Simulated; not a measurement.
Hf2Si:
```cif
data_Hf8Si4
_chemical_formula_sum 'Hf8 Si4'
_space_group_name_H-M_alt 'I4/mcm'
_space_group_IT_number 140
_space_group_name_Hall '-I 4 2c'
_cell_length_a 6.58292
_cell_length_b 6.58292
_cell_length_c 5.19385
_cell_angle_alpha 90.000
_cell_angle_beta 90.000
_cell_angle_gamma 90.000
loop_
_atom_site_label
_atom_site_type_symbol
_atom_site_symmetry_multiplicity
_atom_site_Wyckoff_symbol
_atom_site_fract_x
_atom_site_fract_y
_atom_site_fract_z
_atom_site_occupancy
Hf1 Hf 8 h 0.34310 0.15690 0.00000 1
Si1 Si 4 a 0.00000 0.00000 0.25000 1
```
(The calculation used a cell of 6 atoms; values per cell refer to that cell.)

This is the PBE-relaxed structure.

Q: All from plane-wave PAW PBE, unless another level is named. Give the electronic character.

A: metallic (no gap).

Q: Next, the density of states at the Fermi level?

A: 0.48 states/eV per atom (mean over ±0.08 eV).

Q: What about the formation energy from the elements (no fitted shifts)?

A: -0.74 eV/atom.

The workflow started from a Materials Project entry (that database holds measured and hypothetical structures alike); the Crystallography Open Database copy checked does not list it. Its standing as an ambient phase is unchecked. The cell was relaxed with PBE under the symmetry of its start; whether a distortion lowers the energy is not shown. The run is not spin-polarised. The references are the lowest solids computed at this level, not always the standard phases. Scalar-relativistic: spin–orbit coupling is off unless named, which matters more the heavier the elements.

Potentials: the later of the program's two PAW sets.
